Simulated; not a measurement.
V2O3:
Space group R-3c, hexagonal axes (No. 167); a = b = 4.775 Å, c = 14.235 Å, α = β = 90.00°, γ = 120.00°

```json
[
 {"atom": "V", "site": "12c", "symmetry": "3.", "x": "0.0000", "y": "0.0000", "z": "0.1603"},
 {"atom": "O", "site": "18e", "symmetry": ".2", "x": "0.3257", "y": "0.3257", "z": "0.7500"}
]
```
(The calculation used a cell of 10 atoms; values per cell refer to that cell.)
The run is spin-polarised.

Relaxed at zero pressure with PBEsol (plane waves, PAW).

The volume is lowered by 9 % and shape and atoms relax at that volume. What pressure results, and how do the axes share the change?

28.4 GPa; a -3.8 %, b -3.8 %, c -1.6 %; the energy rises by 70 meV/atom.

Give the new structure.


Space group R-3c, hexagonal axes (No. 167); a = b = 4.5922 Å, c = 14.0073 Å, α = β = 90.00°, γ = 120.00°

| atom | site | symmetry | x | y | z |
|---|---|---|---|---|---|
| V | 12c | 3. | 0.0000 | 0.0000 | 0.1616 |
| O | 18e | .2 | 0.3320 | 0.3320 | 0.7500 |

The phase is kept; no other phase was compared at this pressure.

The PBEsol relaxation kept the symmetry of its start. Spin order of the final state: ferromagnetic, chosen from 5 collinear starts compared on coarse meshes (ties went to the first, and starts can fall back to one state), not a proven ground state. No Hubbard U is applied.

Potentials: the earlier of the program's two PAW sets. The files were generated under PBE; for other functionals the program regenerates the frozen cores, and for LDA and PBEsol the local potential too.
